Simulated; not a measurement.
Ca3BiN:
```
Ca3BiN
1.0
    4.84426     0.00000     0.00000
    0.00000     4.84426     0.00000
    0.00000     0.00000     4.84426
Ca Bi N
3 1 1
Direct
  0.50000   0.00000   0.50000
  0.00000   0.50000   0.50000
  0.50000   0.50000   0.00000
  0.00000   0.00000   0.00000
  0.50000   0.50000   0.50000
```

Relaxed with PBEsol.

Question: Give charges and volumes of the independent atoms from Bader basins, plane-wave PAW PBEsol.

Answer: 

| atom | Bader charge (e) | Bader volume (Å³) |
|---|---|---|
| Ca1 | +1.30 | 14.6 |
| Bi4 | -1.93 | 50.5 |
| N5 | -1.97 | 19.5 |

Space group Pm-3m (anti-perovskite). The workflow started from a Materials Project entry (that database holds measured and hypothetical structures alike); the Crystallography Open Database files this formula in space group No. 221, but the cells were not matched. Whether it is the stable phase at ambient conditions was not checked. The PBEsol relaxation kept the symmetry of its start; its stability against distortions is not shown here. Scalar-relativistic: spin–orbit coupling is off unless named, which matters more the heavier the elements.

Potentials: the later of the program's two PAW sets.
